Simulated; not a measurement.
The relaxed structure here is a generated cell of TePb: the first start was made by placing the elements on the sites of a structure type, and the end was not matched to a known phase here, so it may be hypothetical. Known forms of TePb include space group No. 225.

One stationary structure of TePb. Space group P-6m2 (No. 187), AFLOW prototype AB_hP2_187_d_a (B_h, as in WC). All values below come from r2SCAN (plane waves to 500 eV, PAW, scalar-relativistic).

```cif
data_PbTe
_chemical_formula_sum 'Pb1 Te1'
_space_group_name_H-M_alt 'P-6m2'
_space_group_IT_number 187
_space_group_name_Hall 'P -6 2'
_cell_length_a 4.42262
_cell_length_b 4.42262
_cell_length_c 4.18183
_cell_angle_alpha 90.000
_cell_angle_beta 90.000
_cell_angle_gamma 120.000
loop_
_atom_site_label
_atom_site_type_symbol
_atom_site_symmetry_multiplicity
_atom_site_Wyckoff_symbol
_atom_site_fract_x
_atom_site_fract_y
_atom_site_fract_z
_atom_site_occupancy
Pb1 Pb 1 a 0.00000 0.00000 0.00000 1
Te1 Te 1 f 0.66667 0.33333 0.50000 1
```

```json
{
  "volume_per_atom": "35.42 Å³",
  "density": "7.85 g/cm³",
  "band_gap": "zero (metallic)",
  "Density of states at the Fermi level": "about 0.23 states/eV/atom (0.05 eV Fermi–Dirac broadening, 12×12×11 k-mesh)",
  "shortest_distances": "Pb–Te 3.30 Å",
  "k-mesh": "12×12×11"
}
```

Band energies at high-symmetry points (eV from the Fermi level; labels of this space group; no spin-orbit coupling), from −5 eV up to 2.4 eV:

```json
[
 {"point": "Γ", "energies": "-1.94 -1.13 -1.13"},
 {"point": "M", "energies": "-2.31 -1.65 -0.61 2.21"},
 {"point": "K", "energies": "-3.77 -0.35 0.28 1.98"},
 {"point": "A", "energies": "-0.28 -0.28 0.11 1.59"},
 {"point": "L", "energies": "-3.80 -3.79 -0.82 1.51"},
 {"point": "H", "energies": "-3.85 -3.64 -1.99 -0.40"}
]
```

No spin polarisation in the result.

The run could not lower the symmetry of its start; a shaken copy of this end point relaxes with r2SCAN to P3m1 (No. 156), 0.04 eV/atom lower.
